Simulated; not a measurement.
### Question
NbSi₂ in space group P6_422 (No. 181; Nb on 3c, Si on 6i) is relaxed with r²SCAN in a plane-wave PAW code. What lattice parameters of the conventional cell result?

### Answer
a = 4.797 Å, c = 6.578 Å.

### Question
Give the free coordinates with the occupied sites.

### Answer
In one choice of origin and axes:

```
atom  site  symmetry       x       y       z
----  ----  --------  ------  ------  ------
Nb      3c       222  0.5000  0.0000  0.0000
Si      6i       ..2  0.1583  0.3166  0.0000
```

### Question
Is it a metal or does it have a gap at this level?

### Answer
No gap at this level.

The workflow started from a Materials Project entry (that database holds measured and hypothetical structures alike); the Crystallography Open Database files this formula in space group No. 181, but the cells were not matched. Whether it is the stable phase at ambient conditions was not checked. The cell was relaxed with r²SCAN under the symmetry of its start; its stability against distortions is not shown here. No spin polarisation was allowed. Spin–orbit coupling is left out wherever it is not named.

Potentials: the earlier of the program's two PAW sets.
